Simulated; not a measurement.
## Is this In4O stable against decomposition?

These are results of DFT PBE, scalar-relativistic, plane waves, PAW, not measurements. All cells share a 420 eV cutoff and Γ-centred k meshes spaced at most about 0.3 Å⁻¹ (about 0.25 or finer for metals, 2π included). No spin polarisation.

Formation energies are uncorrected and refer to the elements' standard structures at the same level (O₂ as a molecule).

These are static total energies at zero pressure.

The competitors are the elements and 4 reference phases of this chemical system (from databases or known types: In2O, In2O3, InO, InO2), relaxed at the same level; other known phases may be missing.

The candidate was reached from: GeF4 type (I-43m).

```
In O
1.0
    -3.23800    3.23800    3.23800
     3.23800   -3.23800    3.23800
     3.23800    3.23800   -3.23800
In O
4 1
Cartesian
  1.3047 1.3047 1.3047
  -1.9333 1.9333 1.9333
  1.9333 1.9333 -1.9333
  1.9333 -1.9333 1.9333
  0.0000 0.0000 0.0000
```

Problem. Where does it stand against these competitors?

Solution. Not stable. Its formation energy is -0.301 eV/atom. The lowest competing mixture at this composition is this:

```tsv
phase	space group	source	share of atoms	ΔE_f (eV/atom)
In	-	element	0.6667	-0.0017
In2O3	Ia-3 (No. 206)	Materials Project	0.3333	-1.556
```

The lowest database cell of In (-0.0017) lies slightly below the reference, hence the non-zero entry.

The mixture lies at -0.520 eV/atom, and the candidate lies 0.22 eV/atom above it. The candidate matches no cell in the subsets of the Crystallography Open Database and the Materials Project at hand. The margin is far too high for a likely synthesis.
